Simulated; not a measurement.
Ta2GaC:
```cif
data_C2Ga2Ta4
_chemical_formula_sum 'Ta4 Ga2 C2'
_space_group_name_H-M_alt 'P 1'
_space_group_IT_number 1
_cell_length_a 3.09412
_cell_length_b 3.09412
_cell_length_c 13.48102
_cell_angle_alpha 90.000
_cell_angle_beta 90.000
_cell_angle_gamma 120.000
loop_
_space_group_symop_operation_xyz
  'x, y, z'
loop_
_atom_site_label
_atom_site_type_symbol
_atom_site_fract_x
_atom_site_fract_y
_atom_site_fract_z
_atom_site_occupancy
Ta1 Ta 0.33333 0.66667 0.59082 1
Ta2 Ta 0.66667 0.33333 0.40918 1
Ta3 Ta 0.66667 0.33333 0.09082 1
Ta4 Ta 0.33333 0.66667 0.90918 1
Ga1 Ga 0.33333 0.66667 0.25000 1
Ga2 Ga 0.66667 0.33333 0.75000 1
C1 C 0.00000 0.00000 0.00000 1
C2 C 0.00000 0.00000 0.50000 1
```

Relaxed with PBEsol.

Task: Decompose the optical modes at the zone centre into irreducible representations, and say which are infrared and Raman allowed.

Result: Point group 6/mmm: Γ_opt = A1g + 2A2u + 2B1g + 2B2u + E1g + 2E1u + 2E2g + 2E2u. Infrared: A2u, E1u. Raman: A1g, E1g, E2g.

Task: Assign frequencies (DFPT, DFT-PBEsol with PAW potentials).

Result: E2u 63, B2u 95, E2g 98, E1u 113, E2g 135, E1g 136, B1g 156, A1g 199, A2u 243, B1g 248, A2u 649, B2u 649, E2u 683, E1u 684 cm⁻¹.

Subscripts of B labels follow the axes of the standard setting.

Space group P6_3/mmc. The workflow started from a Materials Project entry (that database holds measured and hypothetical structures alike); the Crystallography Open Database copy checked does not list it. Its standing as an ambient phase is unchecked. Symmetry was held in the PBEsol relaxation; its stability against distortions is not shown here. No spin polarisation was allowed. As this level gives no gap, phonon frequencies hold no LO–TO term and depend on the k-mesh and smearing (Fermi–Dirac, 0.1 eV here). Scalar-relativistic: spin–orbit coupling is off unless named, which matters more the heavier the elements.

Potentials: the later of the program's two PAW sets.
